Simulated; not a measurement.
# WCl3F and its competing phases

Level of theory: DFT PBE, scalar-relativistic, plane waves, PAW. All cells share a 420 eV cutoff and Γ-centred k meshes spaced at most about 0.3 Å⁻¹ (about 0.25 or finer for metals, 2π included). No spin polarisation.

Formation energies are uncorrected and refer to the elements' standard structures at the same level (Cl₂, F₂ as molecules).

All energies are static (0 K, no zero-point motion). Weakly bound directions are ill-defined at this level, which has no dispersion term (WCl2 Cmce, WCl4 C2/m, WF6 Pnma). Spin–orbit coupling, which can matter for W, is left out. A magnetic state wasn't ruled out in cells without spin, among them WCl3F Amm2.

The competitors are the elements and 9 reference phases of this chemical system (from databases or known types, among them ClF3, ClF5, WCl2, WCl4, WCl5, WCl6, WF2, WF4), relaxed at the same level; other known phases may be missing.

The candidate was reached from: KNbO3 type (Amm2).

```xyz
5
Lattice="4.6574 0.0000 0.0000 0.0000 3.2976 3.3041 0.0000 -3.2976 3.3041" Properties=species:S:1:pos:R:3 pbc="T T T"
W     0.0000    0.0000    6.4701
Cl    2.3287    0.0000    6.3397
Cl    0.0000    1.6051    4.7383
Cl    0.0000   -1.6051    4.7383
F     2.3287    0.0000    3.4325
```

Problem. Is it stable, and against what?

Solution. Not stable. Its formation energy is -0.413 eV/atom. The lowest competing mixture at this composition is this:

```
phase    space group             source  share of atoms  ΔE_f (eV/atom)
 WCl2  Cmce (No. 64)  Materials Project          0.1000          -0.778
 WCl4  C2/m (No. 12)  Materials Project          0.6667          -0.892
  WF6  Pnma (No. 62)  Materials Project          0.2333          -2.724
```

The mixture lies at -1.308 eV/atom, and the candidate lies 0.90 eV/atom above it (0.89 eV/atom from unrounded values). The candidate matches no cell in the subsets of the Crystallography Open Database and the Materials Project at hand. The margin is far too high for a likely synthesis.
